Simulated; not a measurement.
AlOs: balancing the decomposition

The calculation used an electronic-structure code, DFT PBE, scalar-relativistic, plane waves, PAW. All cells share a 420 eV cutoff and Γ-centred k meshes spaced at most about 0.3 Å⁻¹ (about 0.25 or finer for metals, 2π included). No spin polarisation.

Formation energies are uncorrected and refer to the elements' standard structures at the same level.

All energies are static (0 K, no zero-point motion). Spin–orbit coupling, which can matter for Os, is left out.

A trial structure of AlOs (reached from: LiGa type (Fd-3m); relaxed: space group Fd-3m (No. 227), a = 6.135 Å) has a formation energy of 0.075 eV/atom. At its composition the lowest mixture among the elements and 3 reference phases computed alike (others may be missing) consists of these:

| phase | source | ΔE_f (eV/atom) |
| --- | --- | --- |
| Os (solid) | element | 0.000 |
| Al2Os (I4/mmm) | Materials Project | -0.540 |

Q: Write the balanced decomposition and find its energy per atom, per formula unit and per mole of formula units.

A: Balancing Al and Os gives 2 AlOs → Os + Al2Os. The left side holds 4 atoms, and the products take 1/4 (Os) and 3/4 (Al2Os) of them. The mixture therefore lies at 1/4 × (0.000) + 3/4 × (-0.540) = -0.405 eV/atom. The reaction energy is -0.405 − (0.075) = -0.480 eV/atom. Times 2 atoms that is -0.960 eV per AlOs, and times 96.485 it is -93 kJ per mole of AlOs. Decomposition is downhill, so the trial structure is unstable against this mixture.
